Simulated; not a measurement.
NiO, first-principles data

NiO:
```yaml
crystal:
  lattice:
    - [1.46181, 0.84398, 4.72580]
    - [-1.46181, 0.84398, 4.72580]
    - [0.00000, -1.68796, 4.72580]
  atoms:
    - { symbol: Ni, position: [0.00000, 0.00000, 0.00000] }
    - { symbol: O, position: [0.75000, 0.75000, 0.75000] }
    - { symbol: Ni, position: [0.50000, 0.50000, 0.50000] }
    - { symbol: O, position: [0.25000, 0.25000, 0.25000] }
```
The run is spin-polarised; directions of the spins, atom by atom: ↑ 0 ↓ 0.

Space group R-3m (No. 166), nearly rock salt; conventional cell with the spins ignored (the antiferromagnetic order doubles c): a = 2.9236 Å, b = 2.9236 Å, c = 7.0887 Å, α = 90.00°, β = 90.00°, γ = 120.00°.

Method: DFT-PBEsol with PAW potentials. Structure relaxed to zero pressure with the same functional. Other levels are named where they apply.

**Cell and energy**

| Property | Result |
|---|---|
| Volume per atom | 8.75 Å³ |
| Density | 7.09 g/cm³ |
| Formation energy from the elements (no fitted shifts) | -0.60 eV/atom |

**Electronic structure**

| Item | Result |
|---|---|
| Band gap | 0.73 eV (indirect) |
| Valence-band maximum | off the standard path, at k = (0.141, 0.328, 0.328) in fractions of the reciprocal vectors |
| Conduction-band minimum | off the standard path, at k = (0.258, 0.258, 0.479) in fractions of the reciprocal vectors |
| Direct gap at the conduction-band minimum | 0.95 eV |
| Electron effective mass | about 0.90 mₑ (nearly isotropic) |
| Hole effective mass | 0.48, 0.94, 7.5 mₑ (principal values) |

**Magnetism**

| Item | Result |
|---|---|
| Magnetic order | antiferromagnetic |
| Net moment | 0.00 μB per atom |

**Mechanics**

| Item | Value |
|---|---|
| Bulk modulus (Birch–Murnaghan fit) | 222 GPa |
| Pressure derivative B′ | 4.5 |
| Mechanical stability | stable (all eigenvalues of C positive) |
| Hill bulk and shear moduli | 222 and 75.9 GPa |
| Young's modulus | 205 GPa |
| Poisson's ratio | 0.35 |
| Debye temperature from the elastic constants | 531 K |

**Dielectric response**

| Property | Value |
|---|---|
| Electronic dielectric constant ε∞ (DFPT) | 22.0 (xx = yy), 22.7 (zz) |
| Static dielectric constant ε0 (ions relaxed, cell fixed) | 29.8 (xx = yy), 37.2 (zz) |
| Born charges (a third of the trace) | Ni +2.32, O -2.32 e |

**Phonons**

| Item | Result |
|---|---|
| Highest zone-centre frequency of the four-atom magnetic cell (without LO–TO term) | 431 cm⁻¹ |
| Zone-centre stability | no imaginary mode at Γ |

The cell lies within 0.08 Å of space group Fm-3m (rock salt), so the lower symmetry may be a remainder of the relaxation or due to the spin order. The PBEsol relaxation kept the symmetry of its start, as lowered by the spin order. The final state is antiferromagnetic, chosen from 3 collinear starts compared on coarse meshes (ties went to the first, and starts can fall back to one state), not a proven ground state. Textbook magnetic order: antiferromagnetic. No Hubbard U is applied. Point labels and valley counts follow the cell and symmetry of the run, lower than the named group. The references are the lowest solids computed at this level, not always the standard phases (solids in place of the gases).

Potentials: the earlier of the program's two PAW sets. The files were generated under PBE; for other functionals the program regenerates the frozen cores, and for LDA and PBEsol the local potential too.
